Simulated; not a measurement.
## Lattice vibrations of VPt at Γ at 3 GPa

Theory: DFT PBEsol, scalar-relativistic, plane waves, PAW. Cutoff 420 eV, 16×16×12 k-points (Γ-centred), Fermi-Dirac smearing of 0.15 eV. No spin polarisation. Phonons by linear response, acoustic sum rule imposed.

The cell, relaxed at 3 GPa:
```
V Pt
1.0
     2.66441    0.00000    0.00000
     0.00000    2.66441    0.00000
     0.00000    0.00000    3.84611
V Pt
1 1
Direct
  0.50000 0.50000 0.50000
  0.00000 0.00000 0.00000
```

In a metal, frequencies and elastic constants depend on the k mesh and the smearing, soft modes and shear constants most. Spin–orbit coupling is left out, which can shift energies with elements as heavy as these.

Optical modes at Γ; i marks an imaginary frequency:
```json
{"frequency (meV)": "22.2", "degeneracy": "2"}
{"frequency (meV)": "29.4", "degeneracy": "1"}
```

All 3 optical modes at Γ are real: no displacement of atoms at fixed cell lowers the energy to second order. Strains and modes at other wave vectors aren't tested by this run.

Cost: 1 run of about 1.7 core-minutes, on Arm Neoverse V2 (shared hosts).